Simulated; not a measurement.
The relaxed structure here is a generated cell of CsAu: the first start was made by placing the elements on the sites of a structure type, and the end was not matched to a known phase here, so it may be hypothetical. Known forms of CsAu include space group No. 221.

One starting cell of CsAu (a generated trial cell of CsAu in the AFLOW prototype AB_oP8_62_c_c (B31, as in MnP)) was relaxed twice with the program (plane waves, PAW, scalar-relativistic): with r2SCAN at 500 eV and with PBE at 420 eV. The r2SCAN result:

```
CELL_PARAMETERS angstrom
      5.05010     0.00000     0.00000
     -2.52505     4.37351     0.00000
      0.00000     0.00000     8.59688
ATOMIC_POSITIONS crystal
  Au 0.00000 0.00000 0.50000
  Au 0.00000 0.00000 0.00000
  Cs 0.33333 0.66667 0.75000
  Cs 0.66667 0.33333 0.25000
```

```json
[
 {"quantity": "space group", "r2SCAN": "P6₃/mmc", "PBE": "P6₃/mmc"},
 {"quantity": "volume (Å³/atom)", "r2SCAN": "47.47", "PBE": "…"},
 {"quantity": "a (Å)", "r2SCAN": "5.050", "PBE": "…"},
 {"quantity": "c (Å)", "r2SCAN": "8.597", "PBE": "…"},
 {"quantity": "gap (eV, no spin-orbit coupling)", "r2SCAN": "2.13", "PBE": "…"}
]
```

Question: What does PBE give for the same quantities?

Answer: 
- volume (Å³/atom), PBE: 50.56
- a (Å), PBE: 5.170
- c (Å), PBE: 8.736
- gap (eV, no spin-orbit coupling), PBE: 1.97

Both levels end in the same structure; PBE's volume is 6.5 % larger; its gap is 0.16 eV smaller. Neither column is exact.

No spin polarisation in the result. Spin-orbit coupling is missing; with elements this heavy it can move band edges by tenths of an eV or more.

The run could not lose the symmetry of its start, so the end can be a saddle point.

The program is an electronic-structure code.
